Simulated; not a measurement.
**RaB2 in the AlB2-type structure**

Computed with an electronic-structure code (plane waves, PAW, 600 eV cutoff): LDA, scalar-relativistic, no spin polarisation, Γ-centred 10×10×6 mesh, 0.05 eV Gaussian smearing; PAW files: the program's generated set soft_2.

```xyz
3
Lattice="3.7250 0.0000 0.0000 -1.8625 3.2260 0.0000 0.0000 0.0000 5.4678" Properties=species:S:1:pos:R:3 pbc="T T T"
Ra    0.0000    0.0000    0.0000
B     0.0000    2.1506    2.7339
B     1.8625    1.0753    2.7339
```

This is a trial structure made by placing the elements on a prototype's sites, so it needn't be the stable form.

At this volume the pressure is -16.3 GPa, so the search was stopped short, and this level's equilibrium lies at a smaller volume.

The cell has space group P6/mmm (read at 0.01 Å). In it the stress is -16.34, -16.34, -16.27, 0.00, 0.00, 0.00 GPa and the largest force component 0.000 eV/Å. Each change below starts from this cell, without further relaxation. Stress is in GPa, positive in compression, in the order xx, yy, zz, yz, xz, xy; energies are counted from the cell above and are free energies with the smearing's entropy, which match forces and stress in a metal.

Question: What happens when atom 1 (Ra) is moved by 0.08 Å along z?

Answer: The energy changes by -0.5 meV per cell, and the force on it along the shift is 0.0116 eV/Å (−F/u = -0.14 eV/Å²). Stress: -16.30, -16.30, -16.18, 0.00, 0.00, 0.00.
| atom | Fx (eV/Å) | Fy | Fz |
| --- | --- | --- | --- |
| Ra1 | 0.000 | 0.000 | 0.012 |
| B2 | 0.000 | 0.000 | -0.006 |
| B3 | 0.000 | 0.000 | -0.006 |

Question: What stress follows from an engineering strain of 1 % in xx, atoms carried along?

Answer: -16.79, -16.21, -16.30, 0.00, 0.00, 0.00 GPa; the energy changes by 67.9 meV per cell.
| atom | Fx (eV/Å) | Fy | Fz |
| --- | --- | --- | --- |
| Ra1 | 0.000 | 0.000 | 0.000 |
| B2 | 0.000 | 0.088 | 0.000 |
| B3 | 0.000 | -0.088 | 0.000 |
The change of the stress over the strain gives a clamped-atom stiffness of about 45 GPa for this component, a secant value that lies under the elastic constant in tension and over it in compression, by several per cent for each per cent of strain.
In a harmonic crystal the energy would rise by V(½Cε² − σ₀ε), with σ₀ the stress of the unstrained cell, = 67.9 meV, which matches.

These numbers lack spin–orbit coupling.

Run times: 3 timed runs behind this (LDA single point; inputs of 3 atoms) took 5.5 to 11 s of wall time each, on 4 threads (processor not recorded). The program was a development build.
